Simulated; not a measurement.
A relaxed structure of Zn. Calculation: r2SCAN (plane waves to 500 eV, PAW, scalar-relativistic).

```cif
data_Zn4
_chemical_formula_sum 'Zn4'
_space_group_name_H-M_alt 'P 1'
_space_group_IT_number 1
_cell_length_a 2.76734
_cell_length_b 2.76734
_cell_length_c 8.57085
_cell_angle_alpha 90.000
_cell_angle_beta 90.000
_cell_angle_gamma 120.000
loop_
_space_group_symop_operation_xyz
  'x, y, z'
loop_
_atom_site_label
_atom_site_type_symbol
_atom_site_fract_x
_atom_site_fract_y
_atom_site_fract_z
_atom_site_occupancy
Zn1 Zn 0.00000 0.00000 0.00000 1
Zn2 Zn 0.00000 0.00000 0.50000 1
Zn3 Zn 0.33333 0.66667 0.25000 1
Zn4 Zn 0.66667 0.33333 0.75000 1
```

### Question
Find the space group and the Wyckoff positions (tolerance 0.01 Å).

### Answer
Space group P6₃/mmc (No. 194); a = 2.7673 Å, b = 2.7673 Å, c = 8.5708 Å, α = 90.00°, β = 90.00°, γ = 120.00°

```
atom  site  symmetry       x       y       z
----  ----  --------  ------  ------  ------
Zn      2a      -3m.  0.0000  0.0000  0.0000
Zn      2c      -6m2  0.3333  0.6667  0.2500
```

This is the AFLOW prototype A_hP4_194_ac (A3', as in La).

### Question
Give the shortest distances between elements (the closest pairs, up to four, under 3.6 Å).

### Answer
Zn–Zn 2.67 Å.

```yaml
volume_per_atom: 14.21 Å³
density: 7.64 g/cm³
band_gap: no gap (metallic)
Density of states at the Fermi level: about 0.24 states/eV/atom (0.05 eV Fermi–Dirac broadening, 19×19×6 k-mesh)
```

No spin polarisation in the result.

The run could not lose the symmetry of its start: the end is stationary, and may be a saddle point rather than a minimum.

All atoms sit on sites fixed by symmetry, so only the cell could relax.

The relaxed structure here is a generated cell of Zn: the first start was made by placing the elements on the sites of a structure type, and the end was not matched to a known phase here, so it may be hypothetical. A known form of Zn has the same space group but another cell.
